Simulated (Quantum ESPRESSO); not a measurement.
```xyz
8
Lattice="3.7175 2.1463 2.4759 -3.7175 2.1463 2.4759 0.0000 -4.2926 2.4759" Properties=species:S:1:pos:R:3 pbc="T T T"
Rb     0.0000     0.0000     3.7138
As     0.0000     0.0000     0.0000
F     -2.3798    -1.7706     3.9240
F      2.3798     1.7706     3.5037
F      2.7233    -1.1756     3.9240
F     -2.7233     1.1756     3.5037
F     -0.3435     2.9463     3.9240
F      0.3435    -2.9463     3.5037
```
The cell was made here from a computed Materials Project entry: F3 and its equivalents moved by 0.04 Å along (-0.52, -0.82, -0.26), space group kept. The parent is RbAsF6 in R-3; whether this form has been observed was not checked. Stability against distortions was not tested.

A lattice sum over point charges, one formal value an element (Rb +1, As +5, F -1), with no Sternheimer factor, costs far less than a self-consistent run. Taken along the main axis of each site's self-consistent tensor, it gives:

```tsv
site	V along that axis, point charges (a.u.)
Rb (atom 1)	0.014
As (atom 2)	-0.004
F (atoms 3, 4, 5, 6, 7, 8)	0.261
```

### Question
How do the values of the PAW reconstruction of the field gradient on a scalar-relativistic PBE ground state (a modified build of Quantum ESPRESSO, JTH datasets) compare?

### Answer
```json
[
 {"site": "Rb", "Vzz, PAW (a.u.)": "0.024", "PAW over point charges": "1.7"},
 {"site": "As", "Vzz, PAW (a.u.)": "-0.102", "PAW over point charges": "27"},
 {"site": "F", "Vzz, PAW (a.u.)": "1.989", "PAW over point charges": "7.6"}
]
```
  Cores are frozen. Against all-electron runs on small test molecules, this scheme's |Vzz| missed by −8 % on As, −6 to +4 % (−29 % in KF) on F. Rb had no test against all-electron runs.
